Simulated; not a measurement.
The relaxed structure here is a generated cell of Pb: the first start was made by a random draw of sites in a space group, and the end was not matched to a known phase here, so it may be hypothetical. Known forms of Pb include space group No. 225.

A relaxed structure of Pb. The numbers are results of r2SCAN (plane waves to 500 eV, PAW, scalar-relativistic), not measurements.

```xyz
1
Lattice="3.3853 0.0000 0.0000 -1.6926 2.9317 0.0000 0.0000 0.0000 3.2292" Properties=species:S:1:pos:R:3 pbc="T T T"
Pb     0.0000     0.0000     1.6146
```

Task: Find the space group and the Wyckoff positions (tolerance 0.01 Å).

Result: Space group P6/mmm (No. 191); a = 3.385 Å, b = 3.385 Å, c = 3.229 Å, α = 90.00°, β = 90.00°, γ = 120.00°

```tsv
atom	site	symmetry	x	y	z
Pb	1b	6/mmm	0.0000	0.0000	0.5000
```

This is the AFLOW prototype A_hP1_191_a (A_f, as in Sn).

Task: Give the shortest distances between elements (the closest pairs, up to four, under 3.6 Å).

Result: Pb–Pb 3.23 Å.

```json
{
 "volume_per_atom": "32.05 Å³",
 "band_gap": "no gap (metallic)",
 "Density of states at the Fermi level": "about 0.49 states/eV/atom (0.05 eV Fermi–Dirac broadening, 16×16×14 k-mesh)"
}
```

No spin polarisation in the result.

The run could not lose the symmetry of its start, so the end can be a saddle point.
